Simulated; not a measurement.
Consider the following.

AlP:
```
CELL_PARAMETERS angstrom
      3.57030     0.00000     0.00000
     -1.78515     3.09197     0.00000
      0.00000     0.00000     5.75672
ATOMIC_POSITIONS crystal
  Al 0.00000 0.00000 0.00000
  Al 0.00000 0.00000 0.50000
  P  0.33333 0.66667 0.25000
  P  0.66667 0.33333 0.75000
```

This is the PBEsol-relaxed structure.

### Question
All from PBEsol in a plane-wave PAW code, unless another level is named. Predict the electronic character.

### Answer
metallic (no gap).

### Question
And the formation energy from the elements (no fitted shifts)?

### Answer
-0.41 eV/atom.

### Question
Give the density of states at the Fermi level.

### Answer
0.18 states/eV per atom (mean over ±0.08 eV).

Space group P6_3/mmc (NiAs type). The start of the workflow was typed in or built on a structure type; neither database checked (COD, Materials Project) lists it. It is not the phase usual at ambient conditions (space group No. 216). The PBEsol relaxation kept the symmetry of its start; of distortions, only those at the zone centre were tested. The references are the lowest solids computed at this level, not always the standard phases.

Potentials: the earlier of the program's two PAW sets. The files were generated under PBE; for other functionals the program regenerates the frozen cores, and for LDA and PBEsol the local potential too.
